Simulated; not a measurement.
# How far is this MoW3 from the hull?

Level of theory: DFT PBE, scalar-relativistic, plane waves, PAW. All cells share a 420 eV cutoff and Γ-centred k meshes spaced about 0.3 Å⁻¹ or finer (0.25 for metals, 2π included). No spin polarisation.

The zero of energy is the elements' standard structures at the same level; no fitted shifts are applied.

All energies are static (0 K, no zero-point motion). For metals, differences of a few meV/atom aren't resolved. These runs have no spin–orbit coupling, which can matter for W.

The competitors are the elements and 1 reference phase of this chemical system (from databases or known types: MoW), relaxed at the same level; other known phases may be missing.

The candidate was reached from: Na3As type (Fm-3m).

```cif
data_structure
_symmetry_space_group_name_H-M 'Fm-3m'
_symmetry_Int_Tables_number 225
_cell_length_a 6.3560
_cell_length_b 6.3560
_cell_length_c 6.3560
_cell_angle_alpha 90.000
_cell_angle_beta 90.000
_cell_angle_gamma 90.000
_cell_volume 256.78
loop_
_atom_site_label
_atom_site_type_symbol
_atom_site_symmetry_multiplicity
_atom_site_Wyckoff_symbol
_atom_site_fract_x
_atom_site_fract_y
_atom_site_fract_z
_atom_site_occupancy
Mo1 Mo 4 a 0.00000 0.00000 0.00000 1
W1 W 8 c 0.25000 0.25000 0.75000 1
W2 W 4 b 0.50000 0.00000 0.00000 1
```

Q: Where does it stand against these competitors?

A: Too close to call. Its formation energy is -0.004 eV/atom. The lowest competing mixture at this composition is this:

```tsv
phase	space group	source	share of atoms	ΔE_f (eV/atom)
W	-	element	0.5000	0.000
MoW	Cmmm (No. 65)	Materials Project	0.5000	-0.002
```

The mixture lies at -0.001 eV/atom, and the candidate lies level with it within the noise. The candidate matches no cell in the subsets of the Crystallography Open Database and the Materials Project at hand. It has the BiF3 (D0_3) type.
